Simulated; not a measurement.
## Magnetic orders of CoIr

The calculation used an electronic-structure code, DFT r2SCAN, scalar-relativistic, plane waves, PAW.

```
Co Ir
1.0
     2.67464    0.00000    0.00000
    -1.33732    2.31631    0.00000
     0.00000    0.00000    4.10252
Co Ir
1 1
Direct
  0.00000 0.00000 0.00000
  0.66667 0.33333 0.50000
```

```
plane-wave cutoff                               : 500 eV
Γ-centred k-mesh                                : 18×18×10
occupation rule                                 : Gaussian smearing, 0.1 eV
list of starting moments (μB, in atom order)    : 3 1
check for lower electronic states after the SCF : off
```

All runs keep this geometry, which isn't relaxed for the lowest state (largest force there 0.000 eV/Å, pressure 4.2 GPa) and needn't be a stable compound; relaxing each order would shift the differences by some 10 meV/atom, going by the pressures and a bulk modulus of about 150 GPa. Spin–orbit coupling is left out, which for heavy magnetic ions can matter as much as these differences. r2SCAN tends to overstate moments in metals, so a weak moment here may be absent in the real material. Site moments are spin moments in atom-centred spheres that scale with the neighbour distance. The states are those that the runs reached from these starts; a lower one can exist. No antiferromagnetic start is among these.

Q: Order the starts by the energy of the state that they reach, lowest first.
A. no spin
B. ferromagnetic

A: B (0.00 meV/atom), A (250 meV/atom).

| start | ends | energy above lowest (meV/atom) | site moments (μB) | gap on mesh (eV) | P (GPa) |
| --- | --- | --- | --- | --- | --- |
| no spin | non-magnetic | 250 | none over 0.05 | metal | -8.6 |
| ferromagnetic | ferromagnetic | 0.00 | Co +2.14, Ir +0.57 | metal | 4.2 |

Cost: 2 runs of about 2.1 core-minutes in all, on Arm Neoverse V2 (shared hosts).